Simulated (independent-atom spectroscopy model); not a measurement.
# X-ray reflectivity of In / SiO₂

Calculated: specular X-ray reflectivity by Parratt recursion with Névot-Croce roughness and Henke factors; no beam divergence or background; θ is the grazing angle of incidence, not 2θ. Photon energy 8047.8 eV; layers from the top.

| layer | density (g/cm³) | thickness (nm) | roughness of its top (nm) |
| --- | --- | --- | --- |
| In | 7.24 | 2.02 | 0.41 |
| SiO₂ | 2.2 | substrate | 0.57 |

(θ (°), log₁₀ R): (0.100, -0.03), (0.150, -0.05), (0.200, -0.08), (0.250, -0.70), (0.300, -1.02), (0.350, -1.23), (0.400, -1.39), (0.450, -1.54), (0.500, -1.67), (0.550, -1.78), (0.600, -1.89), (0.650, -2.00), (0.700, -2.10), (0.750, -2.20), (0.800, -2.30), (0.850, -2.40), (0.900, -2.49), (0.950, -2.59), (1.000, -2.69), (1.050, -2.78), (1.100, -2.88), (1.150, -2.98), (1.200, -3.08), (1.250, -3.19), (1.300, -3.29), (1.350, -3.40), (1.400, -3.51), (1.450, -3.62), (1.500, -3.74), (1.550, -3.86), (1.600, -3.98), (1.650, -4.10), (1.700, -4.22), (1.750, -4.35), (1.800, -4.48), (1.850, -4.61), (1.900, -4.74), (1.950, -4.86), (2.000, -4.98), (2.050, -5.09)

The reflectivity stays below one half from 0.25° on. Away from its ends the grid shows no minima deeper than 0.02 in log₁₀ R, and log₁₀ R is -5.1 at 2.05°.
